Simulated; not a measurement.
# Does relaxation matter for the field gradients of CdSe with Au replacing Cd?

Start: a supercell of CdSe (wurtzite type, P6_3mc) built from a COD entry (the entry's cell lengths or inner coordinates differ somewhat from later room-temperature determinations), with all atoms left at the host's positions.

Space group P3m1 (No. 156); a = 8.6000, c = 14.0400 Å, γ = 120.00°.

```csv
site,Wyckoff,site symmetry,x,y,z
Au,1a,3m.,0.0000,0.0000,0.0000
Cd2,1a,3m.,0.0000,0.0000,0.5000
Cd3,3d,.m.,0.0000,0.5000,0.0000
Cd4,3d,.m.,0.0000,0.5000,0.5000
Cd9,3d,.m.,0.1667,0.8333,0.2500
Cd10,3d,.m.,0.1667,0.8333,0.7500
Cd15,1c,3m.,0.6667,0.3333,0.2500
Cd16,1c,3m.,0.6667,0.3333,0.7500
Se17,1a,3m.,0.0000,0.0000,0.1925
Se18,1a,3m.,0.0000,0.0000,0.6925
Se19,3d,.m.,0.0000,0.5000,0.1925
Se20,3d,.m.,0.0000,0.5000,0.6925
Se25,3d,.m.,0.1667,0.8333,0.4425
Se26,3d,.m.,0.1667,0.8333,0.9425
Se31,1c,3m.,0.6667,0.3333,0.4425
Se32,1c,3m.,0.6667,0.3333,0.9425
```

One atom of each set is listed.

Level of theory: DFT, PBE, plane waves and PAW, scalar-relativistic, 420 eV cutoff, Γ-centred 3×3×2 k-points, Fermi–Dirac smearing 0.01 eV, cell charge +1.

The largest force at the start is 0.67 eV/Å. Relaxing the ions at fixed cell moves them by 0.097 Å at most (atom 17, Se) and 0.043 Å rms.

| site | moved (Å) | first shell before | first shell after | V_zz before (10²¹ V/m²) | η before |
| --- | --- | --- | --- | --- | --- |
| Au | 0.045 | 4 Se at 2.61–2.70 Å | 4 Se at 2.56–2.57 Å | -4.76 | 0.00 |
| Cd2 | 0.032 | 4 Se at 2.61–2.70 Å | 4 Se at 2.63–2.64 Å | 3.14 | 0.00 |
| Cd3 | 0.037 | 4 Se at 2.61–2.70 Å | 4 Se at 2.62–2.66 Å | -1.71 | 0.90 |
| Cd4 | 0.030 | 4 Se at 2.61–2.70 Å | 4 Se at 2.63–2.65 Å | 3.40 | 0.06 |
| Cd9 | 0.039 | 4 Se at 2.61–2.70 Å | 4 Se at 2.63–2.65 Å | 2.66 | 0.22 |
| Cd15 | 0.038 | 4 Se at 2.61–2.70 Å | 4 Se at 2.63–2.64 Å | 2.76 | 0.00 |
| Cd16 | 0.008 | 4 Se at 2.61–2.70 Å | 4 Se at 2.63–2.65 Å | 3.28 | 0.00 |
| Se17 | 0.097 | 3 Cd at 2.61 Å, 1 Au at 2.70 Å | 1 Au at 2.56 Å, 3 Cd at 2.65 Å | 3.92 | 0.00 |
| Se18 | 0.032 | 4 Cd at 2.61–2.70 Å | 4 Cd at 2.63–2.64 Å | -2.17 | 0.00 |
| Se19 | 0.041 | 4 Cd at 2.61–2.70 Å | 4 Cd at 2.62–2.64 Å | 1.14 | 0.56 |
| Se20 | 0.026 | 4 Cd at 2.61–2.70 Å | 4 Cd at 2.63–2.65 Å | 0.91 | 0.77 |
| Se25 | 0.036 | 4 Cd at 2.61–2.70 Å | 4 Cd at 2.63 Å | 0.86 | 0.21 |
| Se26 | 0.068 | 3 Cd at 2.61–2.70 Å, 1 Au at 2.61 Å | 1 Au at 2.57 Å, 3 Cd at 2.65–2.66 Å | 11.76 | 0.57 |
| Se31 | 0.030 | 4 Cd at 2.61–2.70 Å | 4 Cd at 2.63 Å | 0.17 | 0.00 |

Problem. How do the gradients change?

Solution. 

```csv
site,V_zz after,η after,change of V_zz
Au,-11.77,0.00,-7.01
Cd2,0.39,0.00,-2.75
Cd3,-2.21,0.57,–
Cd4,0.77,0.45,-2.63
Cd9,1.23,0.94,–
Cd15,-0.43,0.00,-3.19
Cd16,1.14,0.00,-2.14
Se17,2.53,0.00,-1.39
Se18,-0.66,0.00,+1.51
Se19,-1.31,0.86,–
Se20,-1.08,0.17,–
Se25,1.89,0.33,+1.03
Se26,13.26,0.47,+1.50
Se31,1.45,0.00,+1.28
```

The largest change of V_zz along a kept axis is on Au, from -4.76 to -11.77. Small gradients that grow severalfold: Se31 (0.17 to 1.45). In per cent, |V_zz| changes by +148 on Au, -87 to -65 on Cd, -70 to +13 on Se (all sites that start above 2, bar those whose gradient vanishes or changes sign or whose main axis turns by over 40°). Where |V_zz| stays above 0.1 and the axes keep their order, η moves most on Cd4, from 0.06 to 0.45. V_zz changes sign on Cd15 (same axis). On Cd9, Cd3, Se19, Se20 the largest principal value lies along another axis in the second run, so the two V_zz can't be compared directly. The table leaves out 2 of the 16 sites, with |V_zz| up to 3.61; their tensors move by 2.40 at most along any direction. The statements above cover all sites. The host's own positions weren't relaxed first, so part of the change far from the defect can be the host's relaxation.

The run isn't spin-polarised, and a state with spin may lie lower. The defect repeats with the cell of 32 atoms, so it feels its images: sites between two images don't show the values beside a lone defect, and zeros or small values of η there can come from the images' arrangement. Cd and Se carry a gradient in the pure host already, so the values there aren't the defect's effect alone. A uniform background compensates the cell's charge. The defect cell has no gap above 0.1 eV on its mesh, so the values can hang on the smearing and the k-mesh. Spin–orbit coupling is left out, which by the program's warning shifts gradients at and beside heavy atoms such as Au by some per cent, and by up to a factor of two.
Before: The neighbours have not yet relaxed around the defect (largest force 0.67 eV/Å), so a real crystal will differ.
After: The relaxation keeps the site symmetry 3m of the start, so the impurity can move only along its axis; a distortion that would localise the partly filled state isn't explored.

Of two timed runs behind this (inputs of 32 atoms), the shorter took 2.6 min of wall time and the longer 8.4 min, on 4 threads of Arm Neoverse V1. Launch command: `dft run input.yaml --threads 4 --pin off --max-ram 8192MiB --backend cpu --events-out ev --progress --plain --runs-dir out`. The machines were shared with other jobs. The program was a development build.
